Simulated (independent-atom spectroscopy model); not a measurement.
X-ray reflectivity of Al / CuO / GaAs

Model calculation of the specular X-ray reflectivity by Parratt recursion with Névot-Croce roughness and Henke factors; no beam divergence or background; θ is the grazing angle of incidence, not 2θ. Photon energy 17479.3 eV; layers from the top.

```tsv
layer	density (g/cm³)	thickness (nm)	roughness of its top (nm)
Al	2.63	2.48	0.53
CuO	6.17	3.01	0.18
GaAs	5.32	substrate	0.33
```

(θ (°), log₁₀ R): (0.100, -0.02), (0.150, -0.38), (0.200, -1.30), (0.250, -1.88), (0.300, -2.43), (0.350, -2.99), (0.400, -3.49), (0.450, -3.74), (0.500, -3.80), (0.550, -3.89), (0.600, -4.03), (0.650, -4.18), (0.700, -4.29), (0.750, -4.34), (0.800, -4.36), (0.850, -4.40), (0.900, -4.48), (0.950, -4.60), (1.000, -4.76), (1.050, -4.94), (1.100, -5.14), (1.150, -5.34), (1.200, -5.53), (1.250, -5.68), (1.300, -5.80), (1.350, -5.86), (1.400, -5.88), (1.450, -5.87), (1.500, -5.87), (1.550, -5.89), (1.600, -5.93), (1.650, -5.99), (1.700, -6.07), (1.750, -6.17), (1.800, -6.28), (1.850, -6.40), (1.900, -6.51), (1.950, -6.61), (2.000, -6.69), (2.050, -6.75)

The reflectivity stays below one half from 0.15° on. Away from its ends the grid shows no minima deeper than 0.02 in log₁₀ R, and log₁₀ R is -6.8 at 2.05°.
